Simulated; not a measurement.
Here is the system:

PtS:
```xyz
4
Lattice="3.4956 0.0000 0.0000 0.0000 3.4956 0.0000 0.0000 0.0000 6.1112" Properties=species:S:1:pos:R:3 pbc="T T T"
Pt     1.7478     0.0000     3.0556
Pt     0.0000     1.7478     0.0000
S      0.0000     0.0000     4.5834
S      0.0000     0.0000     1.5278
```

This is the r²SCAN-relaxed structure.

All from the unnamed program at the r²SCAN level (PAW), unless another level is named. Predict the HSE06 gap on the r²SCAN cell.

1.76 eV.

Next, the hole effective mass with spin–orbit coupling?

0.27, 0.27, 4.4 mₑ (principal values).

And the valence-band maximum?

at M.

Space group P4_2/mmc. The workflow started from a Materials Project entry (that database holds measured and hypothetical structures alike); the Crystallography Open Database files this formula in space group No. 131, but the cells were not matched. Whether it is the stable phase at ambient conditions was not checked. Symmetry was held in the r²SCAN relaxation; whether a distortion lowers the energy is not shown. No spin polarisation was allowed. Scalar-relativistic: spin–orbit coupling is off unless named, which matters more the heavier the elements.

Potentials: the later of the program's two PAW sets.
